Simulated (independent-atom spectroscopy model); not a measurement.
**HoGePd: ion backscattering**

Material: HoGePd, density 10.196 g/cm³ (from a DFT-relaxed cell). Calculated for a thin film: kinematic factor at the mean atomic weight, Rutherford cross section in the laboratory frame with L'Ecuyer screening, area = atoms × cross section. Energy loss, isotope splitting and nuclear resonances are left out, resolution is ideal, and atoms about as light as the ion give no peak.

Conditions: 2.3 MeV ⁴He ions, scattering angle 150°.

```tsv
energy (keV)	assignment	relative intensity	kinematic factor	cross section (b/sr)
1872	Ge	22.9	0.8139	1.14
1999	Pd	47.3	0.8690	2.36
2101	Ho	100.0	0.9134	4.99
```

Task: How do the shares of the listed intensity compare with the atomic fractions?

Result: Ho: 58.8 % of the intensity, 33.3 % of the atoms; Pd: 27.8 % of the intensity, 33.3 % of the atoms; Ge: 13.4 % of the intensity, 33.3 % of the atoms. The Rutherford cross section grows roughly as Z².
